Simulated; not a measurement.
**Energy ranking of SmSbO4 structures**

All numbers below come from DFT PBE, scalar-relativistic, plane waves, PAW, and for the lanthanide a 4f-in-core norm-conserving potential. Settings: cutoff 690 eV, Γ-centred meshes spaced at most about 0.3 Å⁻¹, and about 0.25 Å⁻¹ or finer for metals (2π included), Gaussian smearing. No spin polarisation.

Formation energies are uncorrected and refer to the elements' standard structures at the same level (O₂ as a molecule).

Temperature and zero-point effects are left out. Larger cells and other orderings weren't all tried, so the list isn't exhaustive. Spin–orbit coupling, which can matter for Sb, is left out. A magnetic state wasn't ruled out in cells without spin, among them P4/mmm.

Invented guesses were relaxed alike, and ends that match in structure were merged. ΔE counts from the first row. Coordination counts O atoms around Sb and Sm (those within 1.25 times the shortest such distance or 1.15 times the sum of covalent radii, 1.27 where that leaves under three; a plus sign parts nearer from farther groups; the shortest distance is added where it exceeds 1.18 times the sum of covalent radii). The ends were matched against large subsets of the Crystallography Open Database and the Materials Project, so a missing match doesn't prove that a structure is unreported.

```json
{"#": "1", "reached from": "Si4MoW type (P4/mmm)", "type and space group": "P4/mmm (No. 123)", "atoms": "6", "Å³/atom": "13.0", "coordination": "Sm 10, Sb 8+2 from 2.6 Å", "ΔE (meV/atom)": "0", "gap on mesh (eV)": "0.00", "in databases": "no match"}
{"#": "2", "reached from": "random cell", "type and space group": "I4/mmm (No. 139)", "atoms": "6", "Å³/atom": "18.6", "coordination": "Sm 8, Sb 4", "ΔE (meV/atom)": "781", "gap on mesh (eV)": "0.00", "in databases": "no match"}
{"#": "3", "reached from": "random cell", "type and space group": "F-43m (No. 216)", "atoms": "6", "Å³/atom": "20.9", "coordination": "Sm 4, Sb 12 from 3.3 Å", "ΔE (meV/atom)": "1462", "gap on mesh (eV)": "0.00", "in databases": "no match"}
{"#": "4", "reached from": "PrYCo4 type (F-43m)", "type and space group": "F-43m (No. 216)", "atoms": "6", "Å³/atom": "12.9", "coordination": "Sm 12, Sb 12 from 2.8 Å", "ΔE (meV/atom)": "1473", "gap on mesh (eV)": "0.00", "in databases": "no match"}
```

The lowest: Space group P4/mmm (No. 123), tetragonal, a = 3.263 Å, c = 7.355 Å. Sm has 10 O at 2.43 Å; Sb has 8 O at 2.62 Å, 2 O at 2.91 Å and 4 Sb at 3.26 Å; O on its first site has 1 Sm at 2.43 Å, 1 O at 2.49 Å, 4 Sb at 2.62 Å and 4 O at 2.85 Å; around O on its second site lie 1 O at 1.53 Å, 4 Sm at 2.43 Å, 4 O at 2.85 Å and 1 Sb at 2.91 Å. Its energy over the elements is −1.34 eV/atom. Whether it is stable depends on the other phases of the system, which aren't compared here. An observed structure of this formula, if there is one, may be missing.

```xyz
6
Lattice="3.2625 0.0000 0.0000 0.0000 3.2625 0.0000 0.0000 0.0000 7.3550" Properties=species:S:1:pos:R:3 pbc="T T T"
Sm    1.6313    1.6313    3.6775
Sb    0.0000    0.0000    0.0000
O     1.6313    1.6313    1.2437
O     0.0000    0.0000    4.4434
O     0.0000    0.0000    2.9116
O     1.6313    1.6313    6.1113
```

The second: Space group I4/mmm (No. 139), tetragonal, a = 5.765 Å, c = 6.733 Å. Sm is surrounded by 8 O at 3.04 Å and 2 Sb at 3.37 Å; Sb is surrounded by 4 O at 1.91 Å and 2 Sm at 3.37 Å; around O lie 1 Sb at 1.91 Å, 1 O at 1.94 Å, 2 O at 2.71 Å and 2 Sm at 3.04 Å. Counting O atoms around Sb and Sm, the first has Sm 10, Sb 8+2 from 2.6 Å and the second has Sm 8, Sb 4. The first holds O–O pairs (shortest 1.53 Å, as in peroxide); in the second the shortest O–O distance is 1.94 Å. Cells relaxed within their symmetry can be saddle points.

```cif
data_structure
_symmetry_space_group_name_H-M 'I4/mmm'
_symmetry_Int_Tables_number 139
_cell_length_a 5.7651
_cell_length_b 5.7651
_cell_length_c 6.7326
_cell_angle_alpha 90.000
_cell_angle_beta 90.000
_cell_angle_gamma 90.000
_cell_volume 223.76
loop_
_atom_site_label
_atom_site_type_symbol
_atom_site_symmetry_multiplicity
_atom_site_Wyckoff_symbol
_atom_site_fract_x
_atom_site_fract_y
_atom_site_fract_z
_atom_site_occupancy
Sm1 Sm 2 a 0.00000 0.00000 0.00000 1
Sb1 Sb 2 b 0.00000 0.00000 0.50000 1
O1 O 8 j 0.33197 0.00000 0.50000 1
```

Some structure types and database cells were kept out of the candidates from the start, so a known form may be missing.

The lanthanide is trivalent by construction, without f bands, f moments or other valences. The reference runs of the other elements, and any phases without the lanthanide, used 420 eV, which shifts energies against them by under 10 meV/atom. The lanthanide's reference is the lowest of its hcp, dhcp and fcc cells.
